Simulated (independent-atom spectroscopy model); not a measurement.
**LaInO₃: electron backscattering and penetration**

Material: LaInO₃, density 7.11 g/cm³ (from a DFT-relaxed cell). Monte Carlo simulation with 6000 electron tracks, free-atom Dirac elastic cross sections and the Joy-Luo stopping power; no straggling, secondaries or channelling.

Input settings:

```yaml
task: "sem"
elements: ["La", "In", "O"]
counts: [1, 1, 3]
density: 7.11   # g/cm^3
beam_energy: [3, 7, 50]   # keV
tilt: 60   # deg
```

Beam tilt 60° from the normal.

```csv
beam (keV),backscatter coefficient,mean exit energy / beam energy,depth holding 99 % of tracks (nm),median deposition depth (nm),radius holding 90 % of exits (nm)
3,0.52,0.75,62,15,37
7,0.54,0.78,220,56,130
50,0.57,0.81,5400,1400,3100
```

Run: 1.6 s of CPU time on 1 thread of Intel(R) Xeon(R) Processor @ 2.60GHz (shared host), peak memory 0.87 GiB.
